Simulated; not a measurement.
Polymorphs of CaF₂, each relaxed with PBEsol (plane waves, PAW):

A: Pnma
a = 5.904 Å, b = 3.564 Å, c = 6.953 Å, α = β = γ = 90.00°

```tsv
atom	site	symmetry	x	y	z
Ca	4c	.m.	0.2495	0.7500	0.3916
F	4c	.m.	0.4817	0.2500	0.1627
F	4c	.m.	0.1421	0.7500	0.0757
```

B: fluorite (Fm-3m)
a = b = c = 5.421 Å, α = β = γ = 90.00°

```json
[
 {"atom": "Ca", "site": "4a", "symmetry": "m-3m", "x": "0.0000", "y": "0.0000", "z": "0.0000"},
 {"atom": "F", "site": "8c", "symmetry": "-43m", "x": "0.2500", "y": "0.2500", "z": "0.2500"}
]
```

**Question.** Order them by energy per atom at 0 K (lowest first) at the level PBEsol.

**Answer.** B (+0 meV/atom), A (+42 meV/atom)

**Question.** Give each one's gap.

**Answer.** A 7.71 eV; B 7.25 eV.

Not the usual ambient phase: A. All cells were relaxed under the symmetry of their starts (and spin orders); stability against distortions was not tested throughout.

Energies hold the estimated change up to a 700 eV cutoff; steps of a few meV lie near the error of the meshes.

Potentials: the later of the program's two PAW sets.
